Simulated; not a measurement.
Monolayer PbS (buckled honeycomb, P3m1 in the vacuum cell, 2 atoms) under equal strain ε along x and y, atoms relaxed, r²SCAN+D4 (plane waves, PAW). Strained cells keep two atoms and the symmetry, so the buckling height can relax but ripples over larger cells cannot form; words on stability below refer to the unstrained layer.

```
ε (%)  tension xx (N/m)  gap on the k-mesh (eV)
-----  ----------------  ----------------------
-4                -1.42                    2.85
-2                -0.64                    2.88
0                  0.00                    2.58
2                     ?                       ?
4                  1.12                    2.02
```

**Question.** Fit the shown tensions and predict the withheld one.

**Answer.** A parabola gives σ = 0.01 + 31.6ε + (-101)ε² N/m, whose slope estimates C11 + C12. At ε = 0.02 that is 0.60 N/m. The run itself gave 0.68 N/m. With that point the tensions don't follow a smooth curve, which suggests numerical scatter in the computed stresses about as large as this miss. The miss is therefore no measure of the layer's nonlinear elasticity, and the quadratic term is rough.

**Question.** Do the same for the gap, with a straight line.

**Answer.** E_g = 2.53 + (-11.19)ε eV gives 2.31 eV. The run gave 2.28 eV. The close match is partly luck, since the shown gaps don't lie on one line: they are nearly flat between -4 and -2 % and fall steeply from there on, so the fitted slope holds for neither part.

The layer was cut from a bulk entry of the Materials Project (measured or hypothetical); whether that bulk phase is the ambient one, and whether the layer has been isolated, was not checked. The r²SCAN+D4 relaxation kept the symmetry of its start; whether a distortion lowers the energy is not shown. Spin–orbit coupling is left out wherever it is not named.

Potentials: the later of the program's two PAW sets.
